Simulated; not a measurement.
Input file for the program:

Input:
```yaml
crystal:
  lattice:
    - [3.187851921, 0.0, 0.0]
    - [-1.5939259605, 2.7607607471, 0.0]
    - [0.0, 0.0, 14.828359744]
  atoms:
    - { symbol: W, position: [0.3333333333, 0.6666666667, 0.25] }
    - { symbol: W, position: [0.6666666667, 0.3333333333, 0.75] }
    - { symbol: S, position: [0.3333333333, 0.6666666667, 0.644047746] }
    - { symbol: S, position: [0.6666666667, 0.3333333333, 0.355952254] }
    - { symbol: S, position: [0.6666666667, 0.3333333333, 0.144047746] }
    - { symbol: S, position: [0.3333333333, 0.6666666667, 0.855952254] }
kpoints:
  mp_grid: { grid: [10, 10, 2] }
basis: { xc_grid: 2 }
hamiltonian:
  xc: pbe
  pseudopotentials: { paw: { folder: ./paw }, kind: paw }
scf:
  occupations: { method: gaussian, width: 0.01 }
relax:
  f_tol: 0.01
  max_steps: 60
  cell: { stress_tol: 0.008 }
output: { eigenvalues: true }
```

Output (shortened):

```
Pseudopotential: W, paw, valence charge 14
Pseudopotential: S, paw, valence charge 6
Functional definition: PBE
Crystal: 6 atoms, lattice volume = 130.503 Å³
Basis set: ecut = 420 eV, 2581 PW (Γ), exchange–correlation on 48×48×200 points (8 copies of the dense FFT grid, shifted against one another)
Bands: 32, of which v1, the nominal top of the filled ones, is band 26 counted from 1 (25 counted from 0)
Symmetry: 24 space group operations
Space group: P63/mmc (ITA 194), of the structure as read, at distance tolerance 5.1e-5 Å
k-points: 28 of 200
SCF iter   1: F=—  HF=-24385.889150 eV  |F-HF|=—  |Δ(HF+E_count)|=         —  Δρ=3.74e-2  dr2=2.84e0  ethr=3.10e-3  ⟨swp⟩=8.9  Hψ=4932  notcnv=0
preconditioner: auto → Resta (q_TF=auto, 2.340 Å⁻¹)
SCF iter   2: F=—  HF=-24385.301496 eV  |F-HF|=—  |Δ(HF+E_count)|=   5.88e-1  Δρ=2.03e-2  dr2=8.95e-1  ethr=3.10e-3  ⟨swp⟩=2.9  Hψ=1616  notcnv=0  defer=45
SCF iter   3: F=—  HF=-24385.078523 eV  |F-HF|=—  |Δ(HF+E_count)|=   2.23e-1  Δρ=4.54e-3  dr2=4.78e-2  ethr=1.72e-3  ⟨swp⟩=2.7  Hψ=1432  notcnv=0  defer=45
SCF iter   4: F=—  HF=-24385.078155 eV  |F-HF|=—  |Δ(HF+E_count)|=   3.69e-4  Δρ=2.50e-3  dr2=3.17e-2  ethr=9.20e-5  ⟨swp⟩=3.6  Hψ=1981  notcnv=0  defer=45
SCF iter   5: F=—  HF=-24385.077020 eV  |F-HF|=—  |Δ(HF+E_count)|=   1.13e-3  Δρ=1.24e-3  dr2=8.25e-3  ethr=6.09e-5  ⟨swp⟩=2.1  Hψ=1114  notcnv=0  defer=43
SCF iter   6: F=—  HF=-24385.077348 eV  |F-HF|=—  |Δ(HF+E_count)|=   3.28e-4  Δρ=2.36e-4  dr2=2.26e-4  ethr=1.59e-5  ⟨swp⟩=2.9  Hψ=1370  notcnv=0  defer=44
SCF iter   7: F=—  HF=-24385.077494 eV  |F-HF|=—  |Δ(HF+E_count)|=   1.46e-4  Δρ=5.20e-5  dr2=1.00e-5  ethr=4.35e-7  ⟨swp⟩=2.0  Hψ=1430  notcnv=0  defer=44
SCF iter   8: F=—  HF=-24385.077400 eV  |F-HF|=—  |Δ(HF+E_count)|=   9.36e-5  Δρ=1.43e-5  dr2=7.54e-7  ethr=1.93e-8  ⟨swp⟩=2.1  Hψ=1296  notcnv=0  defer=44
SCF iter   9: F=-24385.077400 eV  HF=-24385.077400 eV  |F-HF|=1.74e-8  |Δ(HF+E_count)|=   1.74e-7  Δρ=2.50e-6  dr2=8.62e-9  ethr=1.92e-10  ⟨swp⟩=13.2  Hψ=4866  notcnv=0
SCF 1 converged in 9 iterations: F = -24385.077400 eV  dr2 = 8.62e-9
relax step   1: F+E_penalty+E_count = -24385.07740044 eV  Δ(F+E_penalty+E_count) = +0.000e0 eV  max|allowed force component| = 3.377e-4 eV/Å  Δτ_max = 0.0000 Å  P = +0.004 GPa  Ω = 130.503 Å³  (9 SCF iters, dr2 threshold 1.00e-7 eV, accepted)
Crystal: 6 atoms, lattice volume = 130.503 Å³
iter 1 solved again at ethr=1.52e-6 eV; its pass at ethr=3.10e-3 eV (dr2=7.93e-4 eV) is discarded
SCF iter   1: F=—  HF=-24385.077505 eV  |F-HF|=—  |Δ(HF+E_count)|=         —  Δρ=3.05e-6  dr2=1.82e-8  ethr=1.52e-6  ⟨swp⟩=3.7  Hψ=7396  notcnv=0
preconditioner: auto → Resta (q_TF=auto, 2.340 Å⁻¹)
SCF iter   2: F=—  HF=-24385.077400 eV  |F-HF|=—  |Δ(HF+E_count)|=   1.04e-4  Δρ=2.03e-6  dr2=9.00e-9  ethr=3.50e-11  ⟨swp⟩=4.9  Hψ=2828  notcnv=0
SCF iter   3: F=—  HF=-24385.077400 eV  |F-HF|=—  |Δ(HF+E_count)|=   3.95e-9  Δρ=1.29e-6  dr2=2.58e-9  ethr=1.73e-11  ⟨swp⟩=2.1  Hψ=1096  notcnv=0
SCF iter   4: F=—  HF=-24385.077400 eV  |F-HF|=—  |Δ(HF+E_count)|=   6.03e-9  Δρ=6.29e-7  dr2=6.17e-10  ethr=4.96e-12  ⟨swp⟩=3.1  Hψ=2070  notcnv=0
SCF iter   5: F=—  HF=-24385.077400 eV  |F-HF|=—  |Δ(HF+E_count)|=  2.18e-11  Δρ=3.98e-7  dr2=3.97e-10  ethr=1.19e-12  ⟨swp⟩=2.8  Hψ=1453  notcnv=0
SCF iter   6: F=—  HF=-24385.077400 eV  |F-HF|=—  |Δ(HF+E_count)|=  3.64e-11  Δρ=5.73e-8  dr2=3.86e-12  ethr=1.00e-12  ⟨swp⟩=2.5  Hψ=1430  notcnv=0
SCF iter   7: F=-24385.077400 eV  HF=-24385.077400 eV  |F-HF|=7.28e-12  |Δ(HF+E_count)|=  1.46e-11  Δρ=1.23e-8  dr2=2.28e-13  ethr=1.00e-12  ⟨swp⟩=6.5  Hψ=4134  notcnv=0
SCF 2 converged in 7 iterations: F = -24385.077400 eV  dr2 = 2.28e-13
relax step   2: F+E_penalty+E_count = -24385.07740044 eV  Δ(F+E_penalty+E_count) = -2.990e-9 eV  max|allowed force component| = 3.520e-4 eV/Å  Δτ_max = 0.0000 Å  P = +0.004 GPa  Ω = 130.503 Å³  stress off target by 4.67e-3 GPa  SCF on the basis re-selected at …
basis re-selected at this cell: Δ(F+E_penalty+E_count) = -2.990e-9 eV, ΔP =  0.000 GPa vs the last step
the relaxation is at rest under the 24 symmetry operations that the run kept from its start: a minimum is not shown …
SCF converged after 7 iterations
Free energy (F): -24385.077400 eV
Harris-Foulkes:  -24385.077400 eV  (|F-HF|=7.28e-12)
Internal energy: -24385.077400 eV  (E = F + TS)
E sigma→0 (E₀):  -24385.077400 eV
Fermi energy:    9.025364 eV
--- Per-component energies (eV) ---
  E_band       = -533.804444
  E_kinetic    = 1265.747772
  E_local      = -5290.439227  (includes V_loc(G=0)·N_el)
  E_nonlocal   = 87.471894
  E_hartree    = 2279.531551
  E_xc         = -890.810684
  E_vxc        = -793.383359  (∫ρ·V_xc dr)
  E_paw        = -19589.189543  (= ΣΔE_a)
  E_vpaw       = -362.264924  (= ΣTr[D̂ρ^β])
  E_aug_tail   = 0.000309  (compensation charges beyond the density's cutoff)
  E_ewald      = -2247.389471
  E_smearing   =  0.000000  (= −TS)
  E_closure    = 0.000000  (closes the sum)
  Σ components = -24385.077400   (vs F -24385.077400, Δ=0.00e0)
  [band-id]    e_kinetic+e_local+e_nonlocal+2·e_hartree+e_vxc+e_vpaw+e_augmentation_tail = -533.804434   (vs E_band -533.804444, Δ=9.59e-6)
--- Forces (eV/Å), atoms counted from 1 ---
  atom   1  W      0.00000000     0.00000000     0.00000000
  atom   2  W      0.00000000     0.00000000     0.00000000
  atom   3  S      0.00000000     0.00000000     0.00035205
  atom   4  S      0.00000000     0.00000000    -0.00035205
  atom   5  S      0.00000000     0.00000000     0.00035205
  atom   6  S      0.00000000     0.00000000    -0.00035205
  max |Σ_I F_I| component: 6.94e-18 eV/Å
--- Stress (GPa, compression-positive) ---
        0.004179       0.000000       0.000000
        0.000000       0.004179       0.000000
        0.000000       0.000000       0.004668
  P = ⅓ Tr σ = 0.0043 GPa (0.043 kbar)
--- Band table (eV; the first three rows and the last of 28) ---
  k-point 0: bands = ["-66.0339", "-66.0339", "-30.2765", "-30.2765", "-30.1287", "-30.1287", "-30.1287", "-30.1287", "-6.7814", "-6.7650", "-5.1645", "-5.1293", "1.5603", "1.7222", "5.1136", "5.1136", "5.1143", "5.1143", "5.5774", "6.1549", "6.3367", …
  k-point 1: bands = ["-66.0339", "-66.0339", "-30.2764", "-30.2764", "-30.1287", "-30.1287", "-30.1287", "-30.1287", "-6.7733", "-6.7733", "-5.1469", "-5.1469", "1.6388", "1.6388", "5.1140", "5.1140", "5.1140", "5.1140", "5.8402", "5.8402", "6.3380", …
  k-point 2: bands = ["-66.0323", "-66.0323", "-30.2707", "-30.2707", "-30.1606", "-30.1606", "-30.1361", "-30.1361", "-6.6190", "-6.6027", "-5.1041", "-5.0706", "1.7544", "1.9163", "4.6992", "4.7008", "5.1747", "5.2718", "5.2730", "5.4691", "6.0876", …
  k-point 27: bands = ["-66.0158", "-66.0158", "-30.3873", "-30.3873", "-30.3180", "-30.3180", "-30.2096", "-30.2096", "-4.4143", "-4.4143", "-4.2702", "-4.2702", "2.3115", "2.3115", "2.4662", "2.4662", "3.6965", "3.6965", "4.1398", "4.1398", "4.6573", …
--- Relaxed structure (1 steps of the walk, 1 accepted, 1 SCFs on fresh bases) ---
  F+E_penalty+E_count = -24385.07740044 eV   max|allowed force component| = 3.520e-4 eV/Å   (the final SCF, on the basis selected at the relaxed cell)
  cell:  # Å, volume = 130.5029 Å³
    - [3.187851921006337, 0.0, 0.0]
    - [-1.5939259605031686, 2.7607607470945115, 0.0]
    - [0.0, 0.0, 14.828359744]
  atoms:
    - { symbol: W, position: [0.3333333333333333, 0.6666666666666666, 0.25000000000000006] }
    - { symbol: W, position: [0.6666666666666666, 0.3333333333333333, 0.7500000000000002] }
    - { symbol: S, position: [0.3333333333333333, 0.6666666666666666, 0.6440477460000001] }
    - { symbol: S, position: [0.6666666666666666, 0.3333333333333333, 0.3559522540000001] }
    - { symbol: S, position: [0.6666666666666666, 0.3333333333333333, 0.14404774600000003] }
    - { symbol: S, position: [0.3333333333333333, 0.6666666666666666, 0.8559522540000002] }
```

Cost: roughly 15 core-seconds on shared cores.

Space group P6_3/mmc. The cell was relaxed with PBE under the symmetry of its start. No spin polarisation was allowed. A crystal of weakly bound layers computed without a dispersion correction: the cell and the soft elastic constants depend strongly on that. Scalar-relativistic: spin–orbit coupling is off unless named, which matters more the heavier the elements.

Potentials: the earlier of the program's two PAW sets.

The program is a plane-wave DFT code.
